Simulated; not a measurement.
**La2Ir: stable or not**

The structure comes from a generated guess, relaxed at this level; another structure or a mixture of phases may lie lower.

Computed with DFT PBE, scalar-relativistic, plane waves, PAW. Cutoff 420 eV, Γ-centred 12×12×8 mesh (3-atom cell), Gaussian smearing of 0.10 eV, no spin polarisation.

Space group P-3m1 (No. 164). a = 4.269 Å, b = 4.269 Å, c = 6.721 Å, α = 90.00°, β = 90.00°, γ = 120.00°
| atom | site | symmetry | x | y | z |
| --- | --- | --- | --- | --- | --- |
| La | 2d | 3m. | 0.3333 | 0.6667 | 0.2213 |
| Ir | 1a | -3m. | 0.0000 | 0.0000 | 0.0000 |

Formation energies are uncorrected and refer to the elements' standard structures at the same level.

Question: These tests were run: energy against the elements; random kick, then relaxation without symmetry; phonons on a 2×2×1 q mesh; elastic tensor. What do they show?

Answer:

```
                                         test                         result
                  energy against the elements                  −0.59 eV/atom
random kick, then relaxation without symmetry                        returns
                    phonons on a 2×2×1 q mesh  no imaginary mode on the mesh
                               elastic tensor         least eigenvalue 5 GPa
```

It fails none of these tests outright. Other phases of the system weren't compared here, so this isn't yet thermodynamic stability. Undecided within the accuracy: elastic tensor.

These runs have no spin–orbit coupling, which can matter for Ir. The kick test ran on a coarse mesh. The run for the phonons used a 12×12×8 k mesh and Fermi–Dirac smearing of 0.15 eV. The run for the elastic tensor used a 12×12×8 k mesh and Fermi–Dirac smearing of 0.15 eV.

Wall time of the runs, where recorded: PBE single point (2 runs, 3 atoms), 1.3 to 4.5 s each; PBE cell relaxation (3 atoms), 13 s; PBE phonon run, 4.8 min; PBE elastic-constant run (3 atoms), 5.9 min. They ran on one thread of AMD EPYC 9R45 (Zen 5). Launch command: `dft run input.yaml --threads 1 --pin off --max-ram 3072MiB --backend cpu --events-out ev --progress --plain --runs-dir out`. Each time covers all that its run computed. The hosts were shared, so the times are rough. The program was a development build.
